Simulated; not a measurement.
Input file for the program:

Input:
```yaml
crystal:
  lattice:
    - [0.0, 2.1262859758, 3.5762612129]
    - [1.2281455985, 0.0, 3.5762612129]
    - [1.2281455985, 2.1262859758, 0.0]
  atoms:
    - { symbol: C, position: [0.1666590012, 0.8333409988, 0.1666590012] }
    - { symbol: C, position: [0.8333409988, 0.1666590012, 0.8333409988] }
kpoints:
  mp_grid: { grid: [20, 20, 20] }
  band_path:
    path:
      - [[0.0, 0.0, 0.0], [0.5, 0.0, 0.5], [1.0, 0.5, 0.5], [0.5, 0.5, 0.0], [0.0, 0.0, 0.0], [0.0, 0.3628894735, 0.3628894735]]  # Γ-Y-T-Z-Γ-Σ_0
      - [[1.0, 0.6371105265, 0.6371105265], [1.0, 0.5, 0.5]]  # U_0-T
      - [[0.5, 0.0, 0.5], [0.5, 0.1960778277, 0.6960778277]]  # Y-C_0
      - [[0.5, 0.8039221723, 0.3039221723], [0.5, 0.5, 0.0]]  # A_0-Z
      - [[0.0, 0.0, 0.0], [0.5, 0.5, 0.5]]  # Γ-L
    npoints: 12
hamiltonian:
  xc: r2scan
  pseudopotentials: { kind: paw }
scf:
  n_extra_bands: 8
  convergence: { dr2_threshold: 0.0000000001 }
  occupations: { method: gaussian, width: 0.05 }
checkpoint: { write: metal.run }
output:
  forces: true
  stress: true
  eigenvalues: true
  cutoff_correction: 700 eV
  dos:
    e_range: [-15.0, 12.0]
    de: 0.05
    nscf_kmesh: { grid: [30, 30, 30] }
    projected: { site_lists: { cell: [C] } }
```

Output (shortened):

```
Pseudopotential: C, paw, valence charge 4
Functional definition: r2SCAN
Crystal: 2 atoms, lattice volume = 18.678 Å³
Basis set: ecut = 500 eV, 471 PW (Γ), exchange–correlation on 128×120×72 points (64 copies of the dense FFT grid, shifted against one another)
Bands: 12, of which v1, the nominal top of the filled ones, is band 4 counted from 1 (3 counted from 0)
Symmetry: 8 space group operations
Space group: Fmmm (ITA 69), of the structure as read, at distance tolerance 2.7e-5 Å
k-points: 1166 of 8000
SCF iter   1: F=—  HF=-503.297082 eV  |F-HF|=—  |Δ(HF+E_count)|=         —  Δρ=7.37e-3  dr2=2.80e-3  dr2_τ=4.13e-1  ethr=1.77e-3  ⟨swp⟩=5.8  Hψ=80618  notcnv=0  defer=1645
preconditioner: auto → none
SCF iter   2: F=—  HF=-503.335211 eV  |F-HF|=—  |Δ(HF+E_count)|=   3.81e-2  Δρ=4.75e-3  dr2=1.20e-3  dr2_τ=6.34e-5  ethr=3.50e-5  ⟨swp⟩=2.0  Hψ=34004  notcnv=0  defer=3309
SCF iter   3: F=—  HF=-503.335340 eV  |F-HF|=—  |Δ(HF+E_count)|=   1.29e-4  Δρ=2.21e-3  dr2=3.46e-4  dr2_τ=2.59e-5  ethr=1.50e-5  ⟨swp⟩=2.9  Hψ=16934  notcnv=0  defer=3309
SCF iter   4: F=—  HF=-503.335313 eV  |F-HF|=—  |Δ(HF+E_count)|=   2.68e-5  Δρ=9.35e-4  dr2=6.15e-5  dr2_τ=1.82e-6  ethr=4.33e-6  ⟨swp⟩=1.0  Hψ=10683  notcnv=0  defer=3309
SCF iter   5: F=—  HF=-503.335309 eV  |F-HF|=—  |Δ(HF+E_count)|=   4.07e-6  Δρ=1.66e-4  dr2=2.00e-6  dr2_τ=6.17e-8  ethr=7.69e-7  ⟨swp⟩=1.5  Hψ=12318  notcnv=0  defer=3309
SCF iter   6: F=—  HF=-503.335309 eV  |F-HF|=—  |Δ(HF+E_count)|=   3.02e-7  Δρ=2.57e-5  dr2=4.66e-8  dr2_τ=2.04e-9  ethr=2.50e-8  ⟨swp⟩=1.9  Hψ=14472  notcnv=0  defer=3309
SCF iter   7: F=—  HF=-503.335309 eV  |F-HF|=—  |Δ(HF+E_count)|=   2.33e-8  Δρ=3.38e-6  dr2=7.85e-10  dr2_τ=5.66e-11  ethr=5.83e-10  ⟨swp⟩=2.0  Hψ=14426  notcnv=0  defer=3309
SCF iter   8: F=-503.335309 eV  HF=-503.335309 eV  |F-HF|=4.55e-13  |Δ(HF+E_count)|=  6.66e-11  Δρ=5.14e-7  dr2=1.85e-11  dr2_τ=1.58e-12  ethr=1.25e-12  ⟨swp⟩=8.6  Hψ=59994  notcnv=0
SCF 1 converged in 8 iterations: F = -503.335309 eV  dr2 = 1.85e-11
NSCF: frozen V_eff on 113 k-points
NSCF: frozen V_eff on 3736 k-points
SCF converged after 8 iterations
Free energy (F): -503.335309 eV
Harris-Foulkes:  -503.335309 eV  (|F-HF|=4.55e-13)
Internal energy: -503.335309 eV  (E = F + TS)
E sigma→0 (E₀):  -503.335309 eV
Estimated correction to a cutoff of 700 eV: -0.004831 eV
Fermi energy:    6.521685 eV
--- Per-component energies (eV) ---
  E_band       = -27.472257
  E_kinetic    = 181.734940
  E_local      = -340.205082  (includes V_loc(G=0)·N_el)
  E_nonlocal   = 53.901983
  E_hartree    = 107.038948
  E_xc         = -94.423612
  E_vxc        = -130.807922  (∫ρ·V_xc dr)
  E_paw        = -201.758775  (= ΣΔE_a)
  E_vpaw       = -13.508690  (= ΣTr[D̂ρ^β])
  E_aug_tail   = 0.000011  (compensation charges beyond the density's cutoff)
  E_vtau       = 7.334644  (kinetic-family band-sum trace: ∫τ·v_τ [+ j·A + Jᵃ·Aᵃ] dr)
  E_ewald      = -209.574175
  E_core_change = -0.049547  (= ΣΔE_core)
  E_smearing   =  0.000000  (= −TS)
  E_closure    =  0.000000  (closes the sum)
  Σ components = -503.335309   (vs F -503.335309, Δ=0.00e0)
  [band-id]    e_kinetic+e_local+e_nonlocal+2·e_hartree+e_vxc+e_vpaw+e_augmentation_tail+e_vtau = -27.472219   (vs E_band -27.472257, Δ=3.89e-5)
--- Forces (eV/Å), atoms counted from 1 ---
  atom   1  C      0.00000000     0.02262587     0.00000000
  atom   2  C      0.00000000    -0.02262587     0.00000000
  max |Σ_I F_I| component: 0.00e0 eV/Å
--- Stress (GPa, compression-positive) ---
       -0.162387       0.000000       0.000000
        0.000000       0.231734       0.000000
        0.000000       0.000000      -0.056386
  P = ⅓ Tr σ = 0.0043 GPa (0.043 kbar)
--- Band table (eV; the first three rows and the last of 1166) ---
  k-point 0: bands = ["-14.6020", "-1.0317", "3.0955", "3.1096", "10.2234", "15.1002", "15.1281", "18.8084", "19.6007", "30.2528", "30.9367", "34.6282"]
  k-point 1: bands = ["-14.5378", "-0.9691", "2.8453", "2.9631", "10.3261", "15.1596", "15.3814", "18.5639", "19.7207", "30.4633", "30.6894", "34.2172"]
  k-point 2: bands = ["-14.3457", "-0.7814", "2.1203", "2.5932", "10.6333", "15.2171", "16.1594", "17.8664", "20.1054", "29.8405", "31.0573", "33.5312"]
  k-point 1165: bands = ["-14.4249", "-2.4751", "3.0904", "3.1018", "15.0666", "15.1202", "15.8755", "18.9014", "19.5145", "22.4487", "30.0307", "35.1639"]
```

Cost: roughly 80 core-seconds on shared cores.

The workflow started from an entry of the Crystallography Open Database (COD), which files this formula under 8 space groups. It is not the phase usual at ambient conditions (space group No. 194, 227). The cell keeps a stress of up to 0.2 GPa. Symmetry was held in the r²SCAN relaxation; whether a distortion lowers the energy is not shown. A crystal of weakly bound layers computed without a dispersion correction: the cell and the soft elastic constants depend strongly on that.

Potentials: the later of the program's two PAW sets.

The program is a plane-wave DFT code.
